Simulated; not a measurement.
A calculation with the unnamed code. Plane-wave DFT: natural occupations of the f shells on orthogonalised atomic orbitals at the end of the run, rising, by spin; atoms or cell relaxed as the task says.

```
cell
1.0
    17.1857    0.0000    0.0000
     0.0000    3.8580    0.0000
     0.0000    0.0000    3.9044
As Gd S
4 4 4
Direct
  0.5014 0.7500 0.2126
  0.0014 0.7500 0.2874
  0.4986 0.2500 0.7874
  0.9986 0.2500 0.7126
  0.8540 0.2500 0.2364
  0.3540 0.2500 0.2636
  0.1460 0.7500 0.7636
  0.6460 0.7500 0.7364
  0.6867 0.2500 0.2391
  0.1867 0.2500 0.2609
  0.3133 0.7500 0.7609
  0.8133 0.7500 0.7391
```

Starting moments (μB): Gd number 1 7, Gd number 2 7, Gd number 3 7, Gd number 4 7; others 0.

cell charge: 0 e
spin: collinear
scf start: atoms
lower state search: off
functional: PBE
wave cutoff: 420 eV
k mesh: 1, 6, 6
k shift: 0, 0, 0 mesh steps
gaussian smearing: 0.1 eV
task: single point

Question: How are the f shells occupied at the end?

Answer: 

| shell atom | shell element | shell spin | shell occupation 1 (e) | shell occupation 2 (e) | shell occupation 3 (e) | shell occupation 4 (e) | shell occupation 5 (e) | shell occupation 6 (e) | shell occupation 7 (e) |
| --- | --- | --- | --- | --- | --- | --- | --- | --- | --- |
| 5 | Gd | up | 1 | 1 | 1 | 1 | 1 | 1 | 1 |
| 5 | Gd | down | 0.01 | 0.01 | 0.01 | 0.02 | 0.02 | 0.03 | 0.03 |
| 6 | Gd | up | 1 | 1 | 1 | 1 | 1 | 1 | 1 |
| 6 | Gd | down | 0.01 | 0.01 | 0.01 | 0.02 | 0.02 | 0.03 | 0.03 |
| 7 | Gd | up | 1 | 1 | 1 | 1 | 1 | 1 | 1 |
| 7 | Gd | down | 0.01 | 0.01 | 0.01 | 0.02 | 0.02 | 0.03 | 0.03 |
| 8 | Gd | up | 1 | 1 | 1 | 1 | 1 | 1 | 1 |
| 8 | Gd | down | 0.01 | 0.01 | 0.01 | 0.02 | 0.02 | 0.03 | 0.03 |

Caveats: Gd without a U keeps its half-filled shell, but its 4f levels lie too near the Fermi level; coarse k mesh; occupations loosely converged; open f or d shells may hold a state above the lowest.

Timing: the PBE single point behind this (12 atoms in its input) needed 20 s of wall time on 8 threads of Arm Neoverse V1, with a peak memory of 1.8 GiB. Command: `dft run input.yaml --threads 8 --pin off --max-ram 14336MiB --backend cpu --events-out ev --progress --plain --runs-dir out`. The host was shared with other jobs. The program was a development build.
